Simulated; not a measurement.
GdSn$_{3}$:
```xyz
8
Lattice="4.6502 0.0000 0.0000 0.0000 4.6502 0.0000 0.0000 0.0000 9.2878" Properties=species:S:1:pos:R:3 pbc="T T T"
Sn     0.0000     2.3251     2.3220
Sn     2.3251     0.0000     2.3220
Sn     2.3251     2.3251     0.0000
Gd     0.0000     0.0000     0.0000
Sn     0.0000     2.3251     6.9659
Sn     2.3251     0.0000     6.9659
Sn     2.3251     2.3251     4.6439
Gd     0.0000     0.0000     4.6439
```
Starting moments (μB, in the order of the atoms Sn Sn Sn Gd Sn Sn Sn Gd): 0.0 0.0 -0.1 7.0 0.0 0.0 0.1 -7.0.

Relaxed with PBEsol. Special points in fractions of this cell's reciprocal vectors: Γ (0.000, 0.000, 0.000); X (0.000, 0.500, 0.000); M (0.500, 0.500, 0.000); Z (0.000, 0.000, 0.500); R (0.000, 0.500, 0.500); A (0.500, 0.500, 0.500).

**Question.** List the band energies nearest the Fermi level at these points for PBEsol (plane waves, PAW).

**Answer.** In eV from the Fermi level; about four levels below and three above (degenerate sets whole), none deeper than 8.9 eV; points with the same levels are listed once.

```json
[
 {"k": "Γ ↑", "below": "-2.87 -2.87 -2.12 -0.33 -0.33", "above": "0.14 0.42 0.44"},
 {"k": "X ↑", "below": "-0.83 -0.36 -0.31 -0.25", "above": "0.14 0.23 0.44 0.44"},
 {"k": "M ↑", "below": "-1.61 -1.61 -0.81 -0.24", "above": "0.23 0.23 0.56"},
 {"k": "Z ↑", "below": "-1.00 -0.59 -0.23 -0.23", "above": "0.32 0.32 0.60"},
 {"k": "R ↑", "below": "-1.24 -0.98 -0.80 -0.38", "above": "0.44 0.46 0.56"},
 {"k": "A ↑", "below": "-2.78 -2.78 -2.78 -2.78", "above": "0.46 0.46 0.55"}
]
```

Space group Pm-3m (Cu3Au type). The workflow started from an entry of the Crystallography Open Database (COD), which files this formula under 2 space groups. Its standing as an ambient phase is unchecked. The cell was relaxed with PBEsol under the symmetry of its start, as lowered by the spin order; its stability against distortions is not shown here. Spin order of the final state: antiferromagnetic, chosen from 4 collinear starts compared on coarse meshes (ties went to the first, and starts can fall back to one state), not a proven ground state. Caveat: open 4f shells can settle in a state that is not the lowest. No Hubbard U is applied. Point labels and valley counts follow the cell and symmetry of the run, lower than the named group. Spin–orbit coupling is left out wherever it is not named.

Potentials: the later of the program's two PAW sets.
